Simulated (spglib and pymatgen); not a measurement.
**Al₂CdS₄: one structure**

Al$_{2}$CdS$_{4}$: tetragonal, a = 5.5897 Å, b = 5.5897 Å, c = 10.1721 Å, α = 90.00°, β = 90.00°, γ = 90.00°.

### Question
Give the spacings of the planes (010) and (-1 3 -2) and the angle between them.

### Answer
d(010) = 5.590 Å, d(-1 3 -2) = 1.670 Å, angle between normals 26.3°; both lie in the zone [-2 0 1].

### Question
Give the spacings of the planes (1 1 -1) and (201) and the angle between them.

### Answer
d(1 1 -1) = 3.684 Å, d(201) = 2.695 Å, angle between normals 57.3°; both lie in the zone [1 -3 -2].

### Question
Give the spacings of the planes (302) and (-2 3 1) and the angle between them.

### Answer
d(302) = 1.750 Å, d(-2 3 1) = 1.533 Å, angle between normals 117.6°; both lie in the zone [-6 -7 9].

The structure is the DFT-relaxed one (GGA, GGA+U or r2SCAN) of Materials Project entry mp-5928. Analysis: spglib and pymatgen, 0.01 Å.
